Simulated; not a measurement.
SiGe in space group R-3m (No. 166; Si on 6c, Ge on 6c) at seven volumes, r²SCAN (plane waves, PAW), shape and atoms relaxed at each. One row is withheld.

| V (Å³/atom) | P (GPa) | gap on the k-mesh (eV) |
|---|---|---|
| 19.419 | 9.80 | 0.62 |
| 20.059 | 5.99 | 0.64 |
| 20.699 | 2.75 | 0.65 |
| 21.339 | 0.00 | 0.65 |
| 21.980 | -2.33 | 0.62 |
| 22.620 | ? | ? |
| 23.260 | -5.97 | 0.55 |

Question: Fit the shown pressures and predict the withheld one.

Answer: P = (3/2)B₀(x^(7/2) − x^(5/2))[1 + (3/4)(B′ − 4)(x − 1)] with x = (V₀/V)^(2/3). Least squares on the six rows gives V₀ = 21.340 Å³/atom, B₀ = 84.1 GPa, B′ = 4.48. At V = 22.620, x = 0.9619 and P = -4.30 GPa. The run itself gave -4.30 GPa.

Question: Do the same for the gap.

Answer: A parabola in y = ln(V/V₀) gives E_g = 0.64 + (-0.4)y + (-8)y² eV; at y = 0.0583 that is 0.59 eV. The run gave 0.60 eV.

The start of the workflow was typed in or built on a structure type; neither database checked (COD, Materials Project) lists it. Its standing as an ambient phase is unchecked. The cell was relaxed with r²SCAN under the symmetry of its start; whether a distortion lowers the energy is not shown. Spin–orbit coupling is left out wherever it is not named.

Potentials: the later of the program's two PAW sets.
